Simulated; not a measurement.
# How far is this MgO2 from the hull?

The calculation used DFT PBE, scalar-relativistic, plane waves, PAW. All cells share a 420 eV cutoff and Γ-centred k meshes spaced at most about 0.3 Å⁻¹ (2π included). No spin polarisation.

Formation energies are uncorrected and refer to the elements' standard structures at the same level (O₂ as a molecule).

All energies are static (0 K, no zero-point motion). Weakly bound directions are ill-defined at this level, which has no dispersion term (MgO2 P4/nmm).

The competitors are the elements and 2 reference phases of this chemical system (from databases or known types: MgO, MgO2), relaxed at the same level; other known phases may be missing.

The candidate was reached from: random cell.

```yaml
crystal:
  lattice:
    - [4.05719, 0.00000, 0.00000]
    - [0.00000, 4.05719, 0.00000]
    - [0.00000, 0.00000, 4.95475]
  atoms:
    - { symbol: Mg, position: [0.50000, 0.00000, 0.44766] }
    - { symbol: Mg, position: [0.00000, 0.50000, 0.55234] }
    - { symbol: O, position: [0.00000, 0.00000, 0.34255] }
    - { symbol: O, position: [0.50000, 0.50000, 0.34255] }
    - { symbol: O, position: [0.50000, 0.50000, 0.65745] }
    - { symbol: O, position: [0.00000, 0.00000, 0.65745] }
```

Task: Where does it stand against these competitors?

Result: Not stable. Its formation energy is -1.350 eV/atom. The lowest competing mixture at this composition is this:

```tsv
phase	space group	source	share of atoms	ΔE_f (eV/atom)
O₂ gas	-	element	0.3333	0.000
MgO	Fm-3m (No. 225)	Materials Project	0.6667	-2.685
```

The mixture lies at -1.790 eV/atom, and the candidate lies 0.44 eV/atom above it. The candidate matches no cell in the subsets of the Crystallography Open Database and the Materials Project at hand. Such a cell could exist only far from equilibrium. It holds O–O pairs (shortest 1.56 Å, as in peroxide).
